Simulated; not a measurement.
Given:

LaTaO$_{4}$ (space group Cmc2_1)

```
CELL_PARAMETERS angstrom
      1.95803    -7.22927     0.00000
      1.95803     7.22927     0.00000
      0.00000     0.00000     5.55795
ATOMIC_POSITIONS crystal
  La 0.82910 0.17090 0.16776
  La 0.17090 0.82910 0.66776
  Ta 0.58593 0.41407 0.21653
  Ta 0.41407 0.58593 0.71653
  O  0.91332 0.08668 0.74941
  O  0.08668 0.91332 0.24941
  O  0.46747 0.53253 0.06232
  O  0.53253 0.46747 0.56232
  O  0.70030 0.29970 0.42379
  O  0.29970 0.70030 0.92379
  O  0.66533 0.33467 0.94679
  O  0.33467 0.66533 0.44679
```

The atoms are displaced by Q × the pattern below (from a DFPT mode at Γ, largest move 1; Q in Å), at fixed cell.

| atom | x | y | z |
|---|---|---|---|
| La1 | 0.000 | 0.021 | -0.033 |
| La2 | 0.000 | -0.021 | -0.033 |
| Ta3 | 0.000 | -0.041 | -0.036 |
| Ta4 | 0.000 | 0.041 | -0.036 |
| O5 | 0.000 | -0.379 | -0.264 |
| O6 | 0.000 | 0.379 | -0.264 |
| O7 | 0.000 | -0.170 | 0.199 |
| O8 | 0.000 | 0.170 | 0.199 |
| O9 | 0.000 | 0.208 | 0.978 |
| O10 | 0.000 | -0.208 | 0.978 |
| O11 | 0.000 | 0.521 | -0.226 |
| O12 | 0.000 | -0.521 | -0.226 |

Level of theory: LDA (plane waves to 420 eV, PAW, scalar-relativistic). k mesh 7×7×5 (Γ-centred), Fermi-Dirac smearing 0.05 eV. The energy includes the smearing's −TS. LaTaO4 is run without spin polarisation. LaTaO4 was relaxed with its symmetry unable to fall. Spin-orbit coupling is left out, though Ta is heavy. ΔE is measured from the undisplaced structure.

The scan covers Q from -0.180 to 0.180 Å in 13 points.

Q: Is the energy the same for displacements of ±0.180 Å, and if not, which side lies higher?

A: Not even: the negative side lies higher at ±0.180 Å.

Q: Is this a single well or a double well?

A: A single well with its minimum at or next to zero displacement.

Q: What is the energy change at Q = 0.180 Å?

A: 554 meV/cell.

Q: What harmonic wavenumber does the curvature at Q = 0 give?

A: 426 cm⁻¹.

(For displaced atoms, the force is minus the slope of the energy, and its curvature is a force constant, which sets phonon frequencies.)
